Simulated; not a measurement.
## Is this Mg3CdS4 stable against decomposition?

All numbers below come from DFT PBE, scalar-relativistic, plane waves, PAW. Settings: cutoff 420 eV, Γ-centred meshes spaced at most about 0.3 Å⁻¹ (2π included), Gaussian smearing. No spin polarisation.

Formation energies are uncorrected and refer to the elements' standard structures at the same level.

All energies are static (0 K, no zero-point motion). The reference form of S is held partly by dispersion forces, which this level lacks.

The competitors are the elements and 16 reference phases of this chemical system (from databases or known types, among them Cd2S, CdS, CdS2, Mg15Cd, Mg2Cd, Mg3Cd, Mg5Cd, Mg7Cd), relaxed at the same level; other known phases may be missing.

The candidate was reached from: Mg and Cd ordered on rock salt sites.

```xyz
8
Lattice="3.7523 0.0000 0.0000 0.0000 3.7523 0.0000 0.0000 0.0000 10.6324" Properties=species:S:1:pos:R:3 pbc="T T T"
Mg    0.0000    0.0000    7.9276
Mg    0.0000    0.0000    2.7048
Mg    1.8761    1.8761    5.3162
Cd    1.8761    1.8761    0.0000
S     0.0000    0.0000    0.0000
S     1.8761    1.8761    2.7308
S     0.0000    0.0000    5.3162
S     1.8761    1.8761    7.9016
```

The lowest competing mixture at this composition:

```csv
phase,space group,source,share of atoms,ΔE_f (eV/atom)
CdS,P6_3mc (No. 186),COD,0.2500,-0.660
MgS,Fm-3m (No. 225),textbook type,0.7500,-1.444
```

Task: What are the hull's energy here, the candidate's formation energy and its margin?

Result: The hull lies at -1.248 eV/atom, the weighted sum of the last column. The candidate has -1.196 eV/atom, which is 52 meV/atom above it. The candidate matches no cell in the subsets of the Crystallography Open Database and the Materials Project at hand. It is metastable at best. Checks: no imaginary mode on a 2×2×1 q mesh.
